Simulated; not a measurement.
A run. Input:

Input:
```yaml
crystal:
  lattice:
    - [3.6516683291, 0.0, 0.0]
    - [-1.8258341645, 3.1624375392, 0.0]
    - [0.0, 0.0, 6.8574894183]
  atoms:
    - { symbol: Hf, position: [0.0, 0.0, 0.0] }
    - { symbol: S, position: [0.6666666667, 0.3333333333, 0.7890491641] }
    - { symbol: S, position: [0.3333333333, 0.6666666667, 0.2109508359] }
kpoints:
  mp_grid: { grid: [9, 9, 4] }
  band_path:
    path:
      - [[0.0, 0.0, 0.0], [0.5, 0.0, 0.0], [0.3333333333, 0.3333333333, 0.0], [0.0, 0.0, 0.0], [0.0, 0.0, 0.5], [0.5, 0.0, 0.5], [0.3333333333, 0.3333333333, 0.5], [0.0, 0.0, 0.5]]  # Γ-M-K-Γ-A-L-H-A
      - [[0.5, 0.0, 0.5], [0.5, 0.0, 0.0]]  # L-M
      - [[0.3333333333, 0.3333333333, 0.5], [0.3333333333, 0.3333333333, 0.0]]  # H-K
      - [VBM, CBM]
    npoints: 12
basis: { xc_grid: 2 }
hamiltonian:
  xc: pbe
  pseudopotentials: { kind: paw }
scf:
  n_extra_bands: 8
  convergence: { dr2_threshold: 0.0000000001 }
  occupations: { method: fixed }
checkpoint: { write: static.run }
output:
  forces: true
  stress: true
  eigenvalues: true
  cutoff_correction: 700 eV
  dos:
    e_range: [-15.0, 12.0]
    de: 0.05
    nscf_kmesh: { grid: [13, 13, 6] }
    projected: { site_lists: { cell: [Hf, S] } }
```

Output (shortened):

```
Pseudopotential: Hf, paw, valence charge 26
Pseudopotential: S, paw, valence charge 6
Functional definition: PBE
Crystal: 3 atoms, lattice volume = 79.191 Å³
Basis set: ecut = 420 eV, 1511 PW (Γ), exchange–correlation on 50×50×96 points (8 copies of the dense FFT grid, shifted against one another)
Bands: 27, of which v1, the nominal top of the filled ones, is band 19 counted from 1 (18 counted from 0)
Symmetry: 12 space group operations
Space group: P-3m1 (ITA 164), of the structure as read, at distance tolerance 4.3e-5 Å
k-points: 43 of 324
SCF iter   1: F=—  HF=-17530.213344 eV  |F-HF|=—  |Δ(HF+E_count)|=         —  Δρ=1.47e-3  dr2=2.78e-3  ethr=1.77e-3  ⟨swp⟩=5.0  Hψ=4352  notcnv=0  defer=246
preconditioner: auto → Resta (q_TF=auto, 2.414 Å⁻¹)
SCF iter   2: F=—  HF=-17530.212121 eV  |F-HF|=—  |Δ(HF+E_count)|=   1.22e-3  Δρ=8.83e-4  dr2=5.81e-4  ethr=7.33e-6  ⟨swp⟩=2.0  Hψ=2245  notcnv=0  defer=255
SCF iter   3: F=—  HF=-17530.212290 eV  |F-HF|=—  |Δ(HF+E_count)|=   1.69e-4  Δρ=2.73e-4  dr2=1.89e-4  ethr=1.53e-6  ⟨swp⟩=2.0  Hψ=1389  notcnv=0  defer=254
SCF iter   4: F=—  HF=-17530.212303 eV  |F-HF|=—  |Δ(HF+E_count)|=   1.31e-5  Δρ=8.44e-5  dr2=1.34e-5  ethr=4.98e-7  ⟨swp⟩=2.0  Hψ=1657  notcnv=0  defer=195
SCF iter   5: F=—  HF=-17530.212389 eV  |F-HF|=—  |Δ(HF+E_count)|=   8.64e-5  Δρ=6.58e-5  dr2=5.76e-6  ethr=3.54e-8  ⟨swp⟩=2.0  Hψ=1872  notcnv=0  defer=112
SCF iter   6: F=—  HF=-17530.212388 eV  |F-HF|=—  |Δ(HF+E_count)|=   6.34e-7  Δρ=1.94e-5  dr2=4.66e-7  ethr=1.52e-8  ⟨swp⟩=2.0  Hψ=1700  notcnv=0  defer=107
SCF iter   7: F=—  HF=-17530.212392 eV  |F-HF|=—  |Δ(HF+E_count)|=   3.75e-6  Δρ=5.57e-6  dr2=3.93e-8  ethr=1.23e-9  ⟨swp⟩=2.0  Hψ=1693  notcnv=0  defer=92
SCF iter   8: F=—  HF=-17530.212392 eV  |F-HF|=—  |Δ(HF+E_count)|=   4.31e-8  Δρ=1.14e-6  dr2=1.11e-9  ethr=1.03e-10  ⟨swp⟩=2.0  Hψ=1414  notcnv=0  defer=92
SCF iter  10: F=-17530.212392 eV  HF=-17530.212392 eV  |F-HF|=7.28e-12  |Δ(HF+E_count)|=  2.58e-10  Δρ=5.78e-8  dr2=5.73e-12  ethr=1.00e-12  ⟨swp⟩=11.2  Hψ=6069  notcnv=0
SCF 1 converged in 10 iterations: F = -17530.212392 eV  dr2 = 5.73e-12
NSCF: frozen V_eff on 34 k-points
NSCF: frozen V_eff on 34 k-points
NSCF: frozen V_eff on 34 k-points
NSCF: frozen V_eff on 34 k-points
NSCF: frozen V_eff on 15 k-points
NSCF: frozen V_eff on 12 k-points
NSCF: frozen V_eff on 11 k-points
NSCF: frozen V_eff on 11 k-points
NSCF: frozen V_eff on 11 k-points
NSCF: frozen V_eff on 7 k-points
NSCF: frozen V_eff on 124 k-points
NSCF: frozen V_eff on 112 k-points
SCF converged after 10 iterations
Free energy (F): -17530.212392 eV
Harris-Foulkes:  -17530.212392 eV  (|F-HF|=7.28e-12)
Internal energy: -17530.212392 eV  (E = F + TS)
E sigma→0 (E₀):  -17530.212392 eV
Estimated correction to a cutoff of 700 eV: -0.002276 eV
Fermi energy:    6.563431 eV
--- Per-component energies (eV) ---
  E_band       = -298.951623
  E_kinetic    = 633.021981
  E_local      = -9593.982192  (includes V_loc(G=0)·N_el)
  E_nonlocal   = -1187.009174
  E_hartree    = 4436.732762
  E_xc         = -493.574954
  E_vxc        = -440.056806  (∫ρ·V_xc dr)
  E_paw        = -8127.193588  (= ΣΔE_a)
  E_vpaw       = 1415.609172  (= ΣTr[D̂ρ^β])
  E_aug_tail   = 0.000002  (compensation charges beyond the density's cutoff)
  E_ewald      = -3198.207229
  E_smearing   =  0.000000  (= −TS)
  E_closure    = 0.000000  (closes the sum)
  Σ components = -17530.212392   (vs F -17530.212392, Δ=0.00e0)
  [band-id]    e_kinetic+e_local+e_nonlocal+2·e_hartree+e_vxc+e_vpaw+e_augmentation_tail = -298.951494   (vs E_band -298.951623, Δ=1.29e-4)
--- Forces (eV/Å), atoms counted from 1 ---
  atom   1  Hf     0.00000000     0.00000000     0.00000000
  atom   2  S      0.00000000     0.00000000     0.00071711
  atom   3  S      0.00000000     0.00000000    -0.00071711
  max |Σ_I F_I| component: 2.78e-17 eV/Å
--- Stress (GPa, compression-positive) ---
        0.007184       0.000000       0.000000
        0.000000       0.007184       0.000000
        0.000000       0.000000      -0.002041
  P = ⅓ Tr σ = 0.0041 GPa (0.041 kbar)
--- Band table (eV; the first three rows and the last of 43) ---
  k-point 0: bands = ["-55.3907", "-24.0632", "-23.9561", "-23.9561", "-6.2326", "-5.5048", "-5.3525", "-5.3312", "-5.3312", "-5.3251", "-5.3251", "-5.3119", "-4.6302", "2.4023", "3.9560", "3.9560", "6.0897", "6.5634", "6.5634", "8.6324", "8.6324", "9.2723", …
  k-point 1: bands = ["-55.3907", "-24.0632", "-23.9561", "-23.9561", "-6.2158", "-5.5094", "-5.3525", "-5.3312", "-5.3312", "-5.3251", "-5.3251", "-5.3119", "-4.6571", "2.5511", "3.9582", "3.9582", "5.7379", "6.5550", "6.5550", "8.6295", "8.6295", "9.3971", …
  k-point 2: bands = ["-55.3907", "-24.0632", "-23.9561", "-23.9561", "-6.1983", "-5.5144", "-5.3525", "-5.3312", "-5.3312", "-5.3251", "-5.3251", "-5.3119", "-4.6840", "2.7235", "3.9604", "3.9604", "5.3944", "6.5466", "6.5466", "8.6266", "8.6266", "9.4827", …
  k-point 42: bands = ["-55.3841", "-24.0808", "-24.0808", "-24.0236", "-5.4058", "-5.4058", "-5.3418", "-5.3363", "-5.3327", "-5.3327", "-5.3155", "-4.7064", "-4.7064", "2.8972", "3.1647", "3.1647", "4.7594", "4.7828", "4.7828", "9.3674", "10.1080", …
```

Cost: around 30 core-seconds (rough) on shared cores.

Symmetry was held in the PBE relaxation. No spin polarisation was allowed. The volume lies over 15 % above that of the usual cell of this phase: another minimum, or an error of the functional. A crystal of weakly bound layers computed without a dispersion correction: the cell and the soft elastic constants depend strongly on that. Spin–orbit coupling is left out wherever it is not named.

Potentials: the later of the program's two PAW sets.

The program is a plane-wave DFT code.
